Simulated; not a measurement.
Mg2ZnP2 (P3m1) from a database structure, relaxed with r2SCAN, was run in a plane-wave code under altered settings. All numbers are computed, without spin polarisation but where a row says otherwise.

```
Mg Zn P
1.0
     4.01544    0.00000    0.00000
    -2.00772    3.47747    0.00000
     0.00000    0.00000    6.54962
Mg Zn P
2 1 2
Direct
  0.33333 0.66667 0.63395
  0.00000 0.00000 0.99364
  0.66667 0.33333 0.36133
  0.66667 0.33333 0.76735
  0.33333 0.66667 0.24373
```

The base run's other keys:
```yaml
kpoints:
  mp_grid: { grid: [6, 6, 2] }
hamiltonian:
  xc: hse06
scf:
  occupations: { method: fixed }
  n_extra_bands: 5
```

It takes 18 iterations with 1785 plane waves at 420 eV and 14 k points, and leaves a mean stress of +0.43 GPa. The gap over this mesh is 1.858 eV. It ran on 4 threads of AMD EPYC 9R45 96-Core Processor (Zen 5), with other jobs on the host.

Outcomes, with energy and stress as changes against the base:

| setting | outcome | ΔF (meV/atom) | Δ mean stress (GPa) | gap on the mesh (eV) | iterations | wall time |
| --- | --- | --- | --- | --- | --- | --- |
| PBE hybrid, exx coeff 0.3, omega 0.1 1/Å | converged | – | -0.3 | 2.333 | 19 | 12 s |
| PBE hybrid, exx coeff -0.2, omega 0.1 1/Å | refused | – | – | – | – | 0.02 s |
| basis.xc_grid: 3 | converged | 0.0 | 0.0 | 1.858 | 18 | 12 s |

A dash marks a value that wasn't obtained or can't be compared. Stress is positive in compression. The base took 11 s. The base's mesh is coarse for a hybrid, so its own values aren't converged.

- PBE hybrid, exx coeff 0.3, omega 0.1 1/Å. That is 30 % exact exchange, screened with ω = 0.1 1/Å, against HSE06's 25 % screened at 0.208 1/Å. The mean stress moves by -0.3 GPa and the gap on the mesh by +0.475 eV (to 2.333). Totals of different functionals aren't comparable. The program warns that on this mesh the truncation of the exchange isn't bounded, so part of the change can be an error of the mesh.
- PBE hybrid, exx coeff -0.2, omega 0.1 1/Å. The input is refused before any iteration. Error: invalid value for `hamiltonian.xc.exx.coeff`: must be finite and in (0, 1]; got -0.2

Within 1 meV an atom, 0.1 GPa and 0.005 eV of the base stay: basis.xc_grid: 3.

The program warns that its thresholds are loose for a hybrid's stress.

The meshes of the hybrids are coarse, so their gaps aren't converged to the digits shown.
